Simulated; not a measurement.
ZnTe (zinc blende, F-43m) at seven volumes, DFT-PBEsol with PAW potentials, shape and atoms relaxed at each. One row is withheld.

| V (Å³/atom) | P (GPa) | gap on the k-mesh (eV) |
|---|---|---|
| 25.388 | 5.92 | 1.71 |
| 26.225 | 3.60 | 1.54 |
| 27.062 | ? | ? |
| 27.899 | 0.00 | 1.24 |
| 28.736 | -1.39 | 1.10 |
| 29.573 | -2.56 | 0.97 |
| 30.410 | -3.55 | 0.85 |

Question: Fit the shown pressures and predict the withheld one.

Answer: P = (3/2)B₀(x^(7/2) − x^(5/2))[1 + (3/4)(B′ − 4)(x − 1)] with x = (V₀/V)^(2/3). Least squares on the six rows gives V₀ = 27.899 Å³/atom, B₀ = 50.3 GPa, B′ = 4.67. At V = 27.062, x = 1.0205 and P = 1.65 GPa. The run itself gave 1.65 GPa.

Question: Do the same for the gap.

Answer: A parabola in y = ln(V/V₀) gives E_g = 1.24 + (-4.7)y + (3)y² eV; at y = -0.0305 that is 1.39 eV. The run gave 1.38 eV.

The PBEsol relaxation kept the symmetry of its start; of distortions, only those at the zone centre were tested. Spin–orbit coupling is left out wherever it is not named.

Potentials: the later of the program's two PAW sets.
